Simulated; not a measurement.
The K–Cl system

All numbers below come from DFT PBE, scalar-relativistic, plane waves, PAW. All cells share a 420 eV cutoff and Γ-centred k meshes spaced at most about 0.3 Å⁻¹ (about 0.25 or finer for metals, 2π included). No spin polarisation.

Energies over the elements count from the elements' standard structures at the same level (Cl₂ as a molecule), with no fitted energy shifts.

These are static total energies at zero pressure. No dispersion correction is applied, so the spacing and binding between layers, chains or molecules are poorly described (KCl3 P6_3/mmc). Kohn–Sham gaps at this level usually fall short of measured ones. In K3Cl2 R-3m an odd number of electrons in the primitive cell allows no gap without spin; a larger cell or a magnetic state could open one. A magnetic state wasn't ruled out in cells without spin, among them K4Cl P-43m, K3Cl P6_3/mcm, K2Cl P4_2/mnm, K3Cl2 R-3m, K2Cl3 R-3c.

Database cells and invented structures were relaxed alike (other known phases may be missing); the table has the lowest at each composition. The lowest database cell of K (-0.001) lies slightly below the reference, and the hull starts from that value.

| phase | lowest structure | reached from | V (Å³/atom) | ΔE_f (eV/atom) | above hull (eV/atom) | gap on mesh (eV) |
| --- | --- | --- | --- | --- | --- | --- |
| K4Cl | P-43m (No. 215) | ordered vacancies on the anion sites of cuprite | 66.4 | -0.678 | 0.123 | 0.00 |
| K3Cl | P6_3/mcm (No. 193) | RuBr3 type (P6_3/mcm) | 55.7 | -0.928 | 0.072 | 0.00 |
| K2Cl | P4_2/mnm (No. 136) | anti-CaCl2 type (Pnnm), changed on relaxing | 46.7 | -1.216 | 0.117 | 0.00 |
| K3Cl2 | R-3m (No. 166) | anti-tetradymite type (R-3m) | 40.7 | -1.562 | 0.038 | 0.00 |
| KCl | Fm-3m (No. 225) | a measured cell (COD) | 32.5 | -1.999 | 0.000 | 5.05 |
| K2Cl3 | R-3c (No. 167) | corundum type (R-3c) | 38.8 | -1.367 | 0.232 | 0.00 |
| KCl3 | P6_3/mmc (No. 194) | anti-Na3As type (P6_3/mmc) | 48.9 | -0.768 | 0.232 | 0.85 |

On the hull of the phases computed: KCl.

K3Cl2 in this cell would release 38 meV/atom by parting into 20.0 % K + 80.0 % KCl (shares of atoms). K3Cl in this cell would release 72 meV/atom by parting into 50.0 % K + 50.0 % KCl (shares of atoms). K2Cl in this cell would release 117 meV/atom by parting into 33.3 % K + 66.7 % KCl (shares of atoms). Some candidate types were left out of the draw beforehand, so a known form may be missing.
